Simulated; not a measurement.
# Calculated 17O NMR of the central transition for Sr5ZnPb3O12

Cell: a Materials Project structure (computed, not necessarily an observed phase).

```cif
data_Sr5ZnPb3O12
_symmetry_space_group_name_H-M 'P31m'
_symmetry_Int_Tables_number 157
_cell_length_a 10.3234
_cell_length_b 10.3234
_cell_length_c 3.5878
_cell_angle_alpha 90.000
_cell_angle_beta 90.000
_cell_angle_gamma 120.000
loop_
_atom_site_label
_atom_site_type_symbol
_atom_site_symmetry_multiplicity
_atom_site_Wyckoff_symbol
_atom_site_fract_x
_atom_site_fract_y
_atom_site_fract_z
Sr1 Sr 2 b 0.3333 0.6667 0.5021
Sr3 Sr 3 c 0.0000 0.3015 0.5009
Zn Zn 1 a 0.0000 0.0000 0.5810
Pb Pb 3 c 0.0000 0.6609 0.0014
O10 O 3 c 0.0000 0.8185 0.5297
O13 O 6 d 0.5559 0.7614 0.0060
O19 O 3 c 0.0000 0.5345 0.5027
```

One atom of each set is listed.

Level of theory: DFT, PBE, plane waves and PAW, scalar-relativistic, 420 eV cutoff, Γ-centred 3×3×6 k-points, Fermi–Dirac smearing 0.02 eV.

17O has I = 5/2 and Q = -25.58 mb (Pyykkö 2018); at 7.05 T its Larmor frequency is ν₀ = 40.7 MHz. Only the quadrupole interaction is simulated: positions count from each site's isotropic chemical shift, and shift anisotropy, dipolar and J coupling are left out.

Problem. What does the 17O spectrum (static powder) show for each site?

Solution. 

```tsv
site	first shell	C_Q (MHz)	η	P_Q (MHz)	δ_QIS (ppm)	breadth (kHz)
O10	1 Zn at 1.88 Å, 1 Pb at 2.35 Å; also 1 Pb at 2.50 Å, 2 Sr at 2.72 Å	4.79	0.32	4.87	-85.9	22.6
O13	1 Pb at 2.14 Å; also 4 Sr at 2.59–2.69 Å	-7.01	0.14	7.03	-179	42.3
O19	2 Pb at 2.21–2.22 Å, 1 Sr at 2.41 Å; also 2 Sr at 3.00 Å	-4.87	0.75	5.31	-102	30.7
```

δ_QIS = −(ν_Q²/30ν₀²)[I(I+1) − 3/4](1 + η²/3) × 10⁶ ppm with ν_Q = 3|C_Q|/[2I(2I−1)]; it falls as 1/B₀² in ppm, and the breadth as 1/B₀ in kHz.

At O10 V_zz stands upright on the plane of its two bonds (within 1°). At O13 V_zz points along its bond to Pb (within 3°).

Without spin–orbit coupling the gradients at and beside Pb can be off by some per cent, at some sites by more.

Cost: the run behind this (21 atoms in its input) needed 88 s (wall time) on one thread of Arm Neoverse V2, with a peak memory of 0.78 GiB. The command was `dft run input.yaml --threads 1 --pin off --max-ram 2560MiB --backend cpu --events-out ev --progress --plain --runs-dir out`. The host was shared, and the program was a development build.
